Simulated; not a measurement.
# Computed properties of Ni

Ni:
```
CELL_PARAMETERS angstrom
      2.32813     0.00000     0.00000
      0.00000     2.32813     0.00000
      0.00000     0.00000     2.32813
ATOMIC_POSITIONS crystal
  Ni 0.00000 0.00000 0.00000
```
Starting moments (μB, in the order of the atoms Ni): 0.5.

Space group Pm-3m (No. 221), simple cubic; conventional cell a = b = c = 2.328 Å, α = β = γ = 90.00°.

Method: PBE (plane waves, PAW). The cell and atoms are relaxed at this level. Other levels are named where they apply.

**Cell and energy**

```yaml
volume_per_atom: 12.62 Å³
density: 7.72 g/cm³
```

**Electronic structure**

```yaml
electronic_character: metallic (no gap)
Density of states at the Fermi level: 2.0 states/eV per atom (mean over ±0.08 eV)
```

**Magnetism**

```yaml
magnetic_order: ferromagnetic
net_moment: 0.51 μB per atom
```

**Mechanics**

```yaml
Bulk modulus (Birch–Murnaghan fit): 137 GPa
Pressure derivative B′: 5.7
```

The cell is a constructed one: a structure type filled with these elements; neither database checked (COD, Materials Project) lists it. It is not the phase usual at ambient conditions (space group No. 225). The PBE relaxation kept the symmetry of its start; whether a distortion lowers the energy is not shown. Spin order of the final state: ferromagnetic, chosen from 3 collinear starts compared on coarse meshes (ties went to the first, and starts can fall back to one state), not a proven ground state.

Potentials: the later of the program's two PAW sets.
